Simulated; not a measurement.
In2HgTe4 in space group I-4 (No. 82; In on 2d, In on 2b, Hg on 2a, Te on 8g), plane-wave PAW PBEsol. The conduction-band minimum lies at Γ, with 1 equivalent valley. Second derivatives d²E/dk² of the lowest band at one valley (eV·Å²), along Cartesian directions:

```
direction  d²E/dk²
---------  -------
[100]        162.5
[010]        162.5
[001]        79.13
[110]        162.3
[101]        120.8
[011]        120.8
```

Question: Find the principal effective masses, the density-of-states mass and the conductivity mass.

Answer: Off-diagonal terms follow from H_xy = H[110] − (H_xx + H_yy)/2, and m*/mₑ = 7.620 eV·Å² over each eigenvalue: 0.047, 0.047, 0.096. One valley's DOS mass (m₁m₂m₃)^(1/3) = 0.060, conductivity mass 3/(Σ 1/mᵢ) = 0.057 mₑ.

Question: What effective density of states Nc follows at 300 K for parabolic valleys?

Answer: Nc = 2.509e19 × 1 × (0.060)^(3/2) ≈ 3.7e17 cm⁻³.

The workflow started from a Materials Project entry (that database holds measured and hypothetical structures alike); the Crystallography Open Database files this formula in space group No. 82, but the cells were not matched. Whether it is the stable phase at ambient conditions was not checked. The cell was relaxed with PBEsol under the symmetry of its start; whether a distortion lowers the energy is not shown. Spin–orbit coupling is left out wherever it is not named.

Potentials: the later of the program's two PAW sets.

Edges and masses are those of Kohn–Sham bands, whose gap is no quasiparticle gap.
